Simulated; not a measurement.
One stationary structure of WC. Method: PBEsol (plane waves to 420 eV, PAW, scalar-relativistic).

```
CELL_PARAMETERS angstrom
      2.89847     0.00000     0.00000
     -1.44923     2.51015     0.00000
      0.00000     0.00000     2.82773
ATOMIC_POSITIONS crystal
  W  0.00000 0.00000 0.00000
  C  0.66667 0.33333 0.50000
```

### Question
Determine the symmetry and give the standard cell with its independent sites.

### Answer
Space group P-6m2 (No. 187); a = b = 2.898 Å, c = 2.828 Å, α = β = 90.00°, γ = 120.00°

```
atom  site  symmetry       x       y       z
----  ----  --------  ------  ------  ------
W       1a      -6m2  0.0000  0.0000  0.0000
C       1f      -6m2  0.6667  0.3333  0.5000
```

This is the AFLOW prototype AB_hP2_187_d_a (B_h, as in WC).

### Question
Give the shortest distances between elements (the closest pairs, up to four, under 3.6 Å).

### Answer
C–W 2.19 Å; W–W 2.83 Å; C–C 2.83 Å.

| Quantity | Value |
|---|---|
| Volume per atom | 10.29 Å³ |
| Density | 15.81 g/cm³ |
| Band gap | no gap (metallic) |
| Density of states at the Fermi level | about 0.15 states/eV/atom (0.05 eV Fermi–Dirac broadening, 18×18×16 k-mesh) |

No spin polarisation in the result.

The run could not lose the symmetry of its start.

All atoms sit on sites fixed by symmetry, so only the cell could relax.
